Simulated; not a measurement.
CuCl (zinc blende)

```
CELL_PARAMETERS angstrom
      0.00000     2.67871     2.67871
      2.67871     0.00000     2.67871
      2.67871     2.67871     0.00000
ATOMIC_POSITIONS crystal
  Cl 0.25000 0.25000 0.25000
  Cu 0.00000 0.00000 0.00000
```

The slice is a {110} plane (indices of the conventional cell) through the point (0.000, 0.000, 0.000) (fractional), spanned by u = [100] and v = [1 -1 -1] in vectors of this cell: u (3.79 Å) and v (5.36 Å, at 90° to u). It covers one period; positions are fractions (u, v).

Level of theory: r2SCAN (plane waves to 500 eV, PAW, scalar-relativistic). k mesh 11×11×11. Near the nuclei the fields are pseudised (PAW); where an atom keeps semicore shells as valence, they peak there. CuCl is run without spin polarisation. CuCl was relaxed with its symmetry unable to fall.

Problem. Sketch the valence electron density on this plane as a map.

Solution. 
```
|9999886655555555555555555555668899|
|8888776655555555555555555555667788|
|6666665555556666666666665555556666|
|5555555555666666666666666655555555|
|4444445555666666555566666655554444|
|4444445555666666000066666655554444|
|3333444455666666555566666655444433|
|3333334455556666666666665555443333|
|2233334444556666666666665544443333|
|2222333344445555555555554444333322|
|2222223333444455555555444433332222|
|2222223333334444444444443333332222|
|2222222233333333333333333333222222|
|2222222222333333333333333322222222|
|2222222222222222333322222222222222|
|3333333322222222222222222222333333|
|3333333333222222222222222233333333|
|4444333333332222222222223333333344|
|4444444433333322222222333333444444|
|5555554444333322222222333344445555|
|6666665544443333333333334444556666|
|8888776655443333333333334455667788|
|9999886655444444333344444455668899|
|9999886655444444444444444455668899|
```
Scale: ten equal steps from -3.00 (start of '0') to 1.85 (end of '9'), in the order '0123456789'. Values: log₁₀ of the valence density in e/Å³. The map has 17 points along u (two characters each, u = 0 at the left) and 24 along v (v = 0 in the bottom row). The scale is logarithmic, as a density can span decades between atoms and voids; values under 0.001 e/Å³ are set to 0.001.
